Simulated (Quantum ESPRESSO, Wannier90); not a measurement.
Tight-binding from DFT: BN (P-6m2)

```xyz
4
Lattice="2.5022 0.0000 0.0000 -1.2511 2.1670 0.0000 0.0000 0.0000 6.7656" Properties=species:S:1:pos:R:3 pbc="T T T"
B      0.0000     0.0000     0.0000
B      1.2511    -0.7223     3.3828
N      1.2511    -0.7223     0.0000
N     -1.2511     0.7223     3.3828
```

Materials Project entry mp-604884; symmetrised, unrelaxed at this level. Not found in the COD (Crystallography Open Database) copy used, which has the formula in other groups; not checked further. Computed values, not measurements, from PBEsol: Quantum ESPRESSO (norm-conserving PseudoDojo potentials, cutoff 68 Ry, no spin polarisation, no spin-orbit coupling) on a Γ-centred 12×12×4 mesh, then Wannier90. Density: 18×18×6 mesh, cold smearing 0.01 Ry. The cell is built of weakly bound layers, chains or molecules, whose nearest atoms lie 3.38 Å apart. Database cells relaxed without dispersion often hold them too far apart, which can enlarge gaps and weakens couplings between them; spacing and stacking were not compared with the measured crystal.

A tight-binding model is made by disentanglement and projection with no localisation steps (num_iter = 0), so the 16 orbitals stay atom-like: hydrogen-like B: s;p; N: s;p, axes along x, y, z; frozen window up to 5.81 eV relative to the valence-band maximum. It follows pw.x to 5.5 meV rms for states up to 5.3 eV relative to the valence-band maximum. Matrix elements depend on this choice of orbitals and windows.

Which pairs of orbitals on different sites are coupled most strongly? Give distance, modulus and how many such pairs a cell has.


```
orbital  orbital  distance of the centres (Å)  modulus (eV)  pairs
-------  -------  ---------------------------  ------------  -----
B py         N s                         1.62          6.71      2
B py        N py                         1.63          6.37      2
B px         N s                         1.54          5.81      4
B s         N py                         1.45          4.68      2
B px        N px                         1.54          4.06      4
B s         N px                         1.45          4.05      4
B py        N px                         1.37          3.99      4
B px        N py                         1.53          3.99      4
B s          N s                         1.44          3.62      6
B py         N s                         1.37          3.35      4
B px        N px                         1.26          2.85      2
B pz        N pz                         1.44          2.65      6
B s         N py                         1.44          2.34      4
B px        B py                         2.84          1.49      4
B py        B py                         2.50          1.31      2
B px        B px                         2.50          1.22      1
N px        N py                         2.52          1.15      4
B px        B px                         2.50          1.15      1
B px         B s                         2.65          0.87      4
N px        N px                         2.50          0.87      2
N px         N s                         2.51          0.86      4
N py         N s                         2.51          0.86      4
N s          N s                         2.50          0.85      6
B py         B s                         2.67          0.79      4
N py        N py                         2.50          0.79      2
B py         B s                         2.51          0.73      4
B px        N px                         3.08          0.71      2
B px        B py                         2.18          0.70      2
B s          B s                         2.50          0.68      3
B px        B px                         2.50          0.68      4
```
